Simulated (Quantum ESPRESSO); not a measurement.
```xyz
8
Lattice="4.4014 0.0000 0.0000 0.0000 4.4014 0.0000 0.0000 0.0000 4.4014" Properties=species:S:1:pos:R:3 pbc="T T T"
Al     2.2007     2.2007     0.0000
Al     0.0000     2.2007     2.2007
Al     2.2007     0.0000     2.2007
Ga     0.0000     0.0000     0.0000
N      3.2754     3.2754     1.1261
N      3.2754     1.1261     3.2754
N      1.1261     1.1261     1.1261
N      1.1261     3.2754     3.2754
```
Geometry: a computed entry of the Materials Project; it was not checked against measured cells. It is Al3GaN4 in P-43m; whether this form has been observed was not checked. Stability against distortions was not tested.

A lattice sum over point charges, one formal value an element (Al +3, Ga +3, N -3), with no Sternheimer factor, costs far less than a self-consistent run. Taken along the main axis of each site's self-consistent tensor, it gives:

| site | V along that axis, point charges (a.u.) |
|---|---|
| Al (atoms 1, 2, 3) | -0.020 |
| N (atoms 5, 6, 7, 8) | -0.019 |

**Question.** How do the values of a PBE PAW density (pw.x of a modified build of Quantum ESPRESSO, JTH datasets) with the all-electron reconstruction of Petrilli and co-workers compare?

**Answer.** 
```tsv
site	Vzz, PAW (a.u.)	PAW over point charges
Al	-0.041	2.1
N	0.198	-11
```
Along that axis the sign differs on N.  Cores are frozen. Against all-electron runs on small test molecules, this scheme's |Vzz| missed by −7 % on Al, under 1 % on N.
